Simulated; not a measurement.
A decomposition energy, worked out: K4CuPb

Theory: DFT PBE, scalar-relativistic, plane waves, PAW. All cells share a 420 eV cutoff and Γ-centred k meshes spaced at most about 0.3 Å⁻¹ (about 0.25 or finer for metals, 2π included). No spin polarisation.

Formation energies are uncorrected and refer to the elements' standard structures at the same level.

All energies are static (0 K, no zero-point motion). Spin–orbit coupling, which can matter for Pb, is left out.

A trial structure of K4CuPb (reached from: random cell; relaxed: space group P6/mmm (No. 191), a = 6.423 Å, c = 6.959 Å) has a formation energy of 0.306 eV/atom. At its composition the lowest mixture among the elements and 4 reference phases computed alike (known compounds that weren't computed, and may change it: K4Pb9) consists of these:

```json
{"phase": "K (solid)", "source": "element", "ΔE_f (eV/atom)": "-0.001"}
{"phase": "Cu (solid)", "source": "element", "ΔE_f (eV/atom)": "0.000"}
{"phase": "KPb (I4_1/acd)", "source": "Materials Project", "ΔE_f (eV/atom)": "-0.244"}
```

The lowest database cell of K (-0.001) lies slightly below the reference, hence the non-zero entry.

Problem. Write the balanced decomposition and find its energy per atom, per formula unit and per mole of formula units.

Solution. Balancing K, Cu and Pb gives K4CuPb → 3 K + Cu + KPb. The left side holds 6 atoms, and the products take 3/6 (K), 1/6 (Cu) and 2/6 (KPb) of them. The mixture therefore lies at 3/6 × (-0.001) + 1/6 × (0.000) + 2/6 × (-0.244) = -0.082 eV/atom. The reaction energy is -0.082 − (0.306) = -0.388 eV/atom. Times 6 atoms that is -2.328 eV per K4CuPb, and times 96.485 it is -225 kJ per mole of K4CuPb. Decomposition is downhill, so the trial structure is unstable against this mixture.
